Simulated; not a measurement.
## BeAu and its competing phases

Method: DFT PBE, scalar-relativistic, plane waves, PAW. Settings: cutoff 420 eV, Γ-centred meshes spaced at most about 0.3 Å⁻¹, and about 0.25 Å⁻¹ or finer for metals (2π included), Gaussian smearing. No spin polarisation.

Energies over the elements count from the elements' standard structures at the same level, with no fitted energy shifts.

All energies are static (0 K, no zero-point motion). These runs have no spin–orbit coupling, which can matter for Au.

The competitors are the elements and 3 reference phases of this chemical system (from databases or known types: Be5Au, BeAu, BeAu2), relaxed at the same level; other known phases may be missing.

The candidate was reached from: random cell.

```yaml
crystal:
  lattice:
    - [0.00000, 2.42756, 2.42756]
    - [2.42756, 0.00000, 2.42756]
    - [2.42756, 2.42756, 0.00000]
  atoms:
    - { symbol: Be, position: [0.50000, 0.50000, 0.50000] }
    - { symbol: Au, position: [0.00000, 0.00000, 0.00000] }
```

Question: Is it stable, and against what?

Answer: Not the lowest form: another structure of the same formula lies lower. Its formation energy is 0.097 eV/atom. The lowest competing phase at this composition is this:

| phase | space group | source | share of atoms | ΔE_f (eV/atom) |
| --- | --- | --- | --- | --- |
| BeAu | P2_13 (No. 198) | Materials Project | 1.0000 | -0.147 |

The candidate lies 0.24 eV/atom above this phase. The candidate matches no cell in the subsets of the Crystallography Open Database and the Materials Project at hand. The margin is far too high for a likely synthesis. It has the rock salt type.
